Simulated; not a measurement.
A starting guess for Bi₂HSe₃:

```yaml
crystal:
  lattice:
    - [2.06900, 1.19454, 9.84700]
    - [-2.06900, 1.19454, 9.84700]
    - [0.00000, -2.38908, 9.84700]
  atoms:
    - { symbol: Se, position: [0.00000, 0.00000, 0.00000] }
    - { symbol: Bi, position: [0.60144, 0.60144, 0.60144] }
    - { symbol: Bi, position: [0.39857, 0.39857, 0.39857] }
    - { symbol: Se, position: [0.21543, 0.21543, 0.21543] }
    - { symbol: Se, position: [0.78457, 0.78457, 0.78457] }
    - { symbol: H, position: [0.16567, 0.16567, 0.16567] }
```

Q: What pressure and largest force component does PBE+D3(BJ) in a plane-wave PAW code find here?

A: 3.3 GPa and 1.24 eV/Å.

Q: Cell and atoms are relaxed under the start's symmetry. What changes?

A: The volume grows by 1.8 % and the energy changes by -31 meV/atom; space group R3m. Structure at the end of this first relaxation, on a coarse k-mesh:
```yaml
crystal:
  lattice:
    - [2.03522, 1.17504, 10.36448]
    - [-2.03522, 1.17504, 10.36448]
    - [0.00000, -2.35007, 10.36448]
  atoms:
    - { symbol: Se, position: [0.00086, 0.00086, 0.00086] }
    - { symbol: Bi, position: [0.60492, 0.60492, 0.60492] }
    - { symbol: Bi, position: [0.39867, 0.39867, 0.39867] }
    - { symbol: Se, position: [0.21289, 0.21289, 0.21289] }
    - { symbol: Se, position: [0.78514, 0.78514, 0.78514] }
    - { symbol: H, position: [0.16319, 0.16319, 0.16319] }
```

The start of the workflow was typed in or built on a structure type; neither database checked (COD, Materials Project) lists it. Whether it is the stable phase at ambient conditions was not checked. Symmetry was held in the PBE+D3(BJ) relaxation; whether a distortion lowers the energy is not shown. Spin–orbit coupling is left out wherever it is not named.

Potentials: the earlier of the program's two PAW sets.
